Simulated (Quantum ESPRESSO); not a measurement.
pw.x input (Quantum ESPRESSO 7.5; PBE, PseudoDojo standard norm-conserving files, scalar-relativistic):

```
&CONTROL
  calculation = 'scf'
  pseudo_dir = './pseudo'
  outdir = './out'
  tprnfor = .true.
  tstress = .true.
/
&SYSTEM
  ibrav = 0
  nat = 4
  ntyp = 4
  ecutwfc = 78.0
  ecutrho = 312.0
  occupations = 'smearing'
  smearing = 'fd'
  degauss = 0.002
  nbnd = 18
/
&ELECTRONS
  conv_thr = 4e-10
/
ATOMIC_SPECIES
H 1.0080 H.upf
Al 26.9815 Al.upf
Ge 72.6300 Ge.upf
Ba 137.3270 Ba.upf
CELL_PARAMETERS angstrom
  4.330161664209   0.000000000000   0.000000000000
 -2.165080832104   3.750030003698   0.000000000000
  0.000000000000   0.000000000000   5.080975226000
ATOMIC_POSITIONS crystal
H   0.000000000000   0.000000000000   0.979159304800
Al   0.000000000000   0.000000000000   0.636508466400
Ge   0.666666666667   0.333333333333   0.552402877200
Ba   0.333333333333   0.666666666667   0.097929351700
K_POINTS automatic
9 9 6 0 0 0
```

End of the output:

```

[...]
     the Fermi energy is     8.6541 ev
!    total energy              =    -240.59567763 Ry
     estimated scf accuracy    <          1.4E-11 Ry
     smearing contrib. (-TS)   =      -0.00000000 Ry
     internal energy E=F+TS    =    -240.59567763 Ry
     The total energy is F=E-TS. E is the sum of the following terms:
     one-electron contribution =    -108.51808784 Ry
     hartree contribution      =      69.53200819 Ry
     xc contribution           =     -59.77624567 Ry
     ewald contribution        =    -141.83335232 Ry
     convergence has been achieved in  10 iterations
     Forces acting on atoms (cartesian axes, Ry/au):
     atom    1 type  1   force =     0.00000000   -0.00000000   -0.00194142
     atom    2 type  2   force =     0.00000000    0.00000000    0.00272542
     atom    3 type  3   force =     0.00000000    0.00000000   -0.00045031
     atom    4 type  4   force =     0.00000000    0.00000000   -0.00033369
     Total force =     0.003393     Total SCF correction =     0.000020
     Computing stress (Cartesian axis) and pressure
          total   stress  (Ry/bohr**3)                   (kbar)     P=       22.51
   0.00015171  -0.00000000   0.00000000           22.32       -0.00        0.00
  -0.00000000   0.00015171   0.00000000           -0.00       22.32        0.00
   0.00000000   0.00000000   0.00015555            0.00        0.00       22.88
```
In a gapped system the printed Fermi energy is only some level inside the gap.

Spin-orbit coupling is not included.

Geometry relaxed with PBEsol.
